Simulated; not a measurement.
Monolayer Mo2CCl2 (M2XT2 MXene (hcp sites)-type, P-3m1 in the vacuum cell, 5 atoms) under equal strain ε along x and y, atoms relaxed, the unnamed program at the PBE level (PAW). Strained cells keep size and symmetry, so buckling is not allowed; words on stability below refer to the unstrained layer.

```json
[
 {"ε (%)": "-4", "tension xx (N/m)": "-13.85"},
 {"ε (%)": "-2", "tension xx (N/m)": "-6.47"},
 {"ε (%)": "0", "tension xx (N/m)": "0.00"},
 {"ε (%)": "2", "tension xx (N/m)": "5.22"},
 {"ε (%)": "4", "tension xx (N/m)": "?"}
]
```

Problem. Fit the shown tensions and predict the withheld one.

Solution. A parabola gives σ = -0.05 + 291.4ε + (-1350)ε² N/m, whose slope estimates C11 + C12. At ε = 0.04 that is 9.45 N/m. The run itself gave 9.43 N/m.

The layer was typed in or built on a layer type; whether it exists free-standing was not checked. Symmetry was held in the PBE relaxation; whether a distortion lowers the energy is not shown. The run is not spin-polarised.

Potentials: the later of the program's two PAW sets.
